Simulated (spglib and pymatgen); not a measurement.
Zr3N4: cubic, a = 6.7752 Å, b = 6.7752 Å, c = 6.7752 Å, α = 90.00°, β = 90.00°, γ = 90.00°.

**Question.** Compute d for (2 -1 2) and (021) and their interplanar angle.

**Answer.** d(2 -1 2) = 2.258 Å, d(021) = 3.030 Å, angle between normals 90.0°; both lie in the zone [-5 -2 4].

**Question.** Give the spacings of the planes (-2 2 1) and (210) and the angle between them.

**Answer.** d(-2 2 1) = 2.258 Å, d(210) = 3.030 Å, angle between normals 107.3°; both lie in the zone [-1 2 -6].

**Question.** Give the spacings of the planes (-1 3 -2) and (100) and the angle between them.

**Answer.** d(-1 3 -2) = 1.811 Å, d(100) = 6.775 Å, angle between normals 105.5°; both lie in the zone [0 -2 -3].

Coordinates from mp-11661 of the Materials Project (computed, not measured). By spglib and pymatgen, symprec 0.01 Å.
